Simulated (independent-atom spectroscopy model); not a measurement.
X-ray reflectivity of Ti / InP

Calculated: specular X-ray reflectivity by Parratt recursion with Névot-Croce roughness and Henke factors; no beam divergence or background; θ is the grazing angle of incidence, not 2θ. Photon energy 8047.8 eV; layers from the top.

```
layer  density (g/cm³)  thickness (nm)  roughness of its top (nm)
   Ti             4.29            54.8                       0.58
  InP             4.81       substrate                       0.79
```

| θ (°) | log₁₀ R |
| --- | --- |
| 0.07 | -0.02 |
| 0.09 | -0.02 |
| 0.11 | -0.03 |
| 0.13 | -0.04 |
| 0.15 | -0.04 |
| 0.17 | -0.05 |
| 0.19 | -0.06 |
| 0.21 | -0.08 |
| 0.23 | -0.10 |
| 0.25 | -0.12 |
| 0.27 | -0.18 |
| 0.29 | -0.36 |
| 0.31 | -0.69 |
| 0.33 | -0.90 |
| 0.35 | -1.15 |
| 0.37 | -1.27 |
| 0.39 | -1.43 |
| 0.41 | -1.59 |
| 0.43 | -1.66 |
| 0.45 | -1.80 |
| 0.47 | -1.93 |
| 0.49 | -1.97 |
| 0.51 | -2.08 |
| 0.53 | -2.21 |
| 0.55 | -2.24 |
| 0.57 | -2.31 |
| 0.59 | -2.44 |
| 0.61 | -2.50 |
| 0.63 | -2.52 |
| 0.65 | -2.62 |
| 0.67 | -2.73 |
| 0.69 | -2.75 |
| 0.71 | -2.78 |
| 0.73 | -2.89 |
| 0.75 | -2.97 |
| 0.77 | -2.97 |
| 0.79 | -3.03 |
| 0.81 | -3.14 |
| 0.83 | -3.19 |
| 0.85 | -3.19 |

The reflectivity stays below one half from 0.29° on. Away from its ends the grid shows no minima deeper than 0.02 in log₁₀ R, and log₁₀ R is -3.2 at 0.85°.
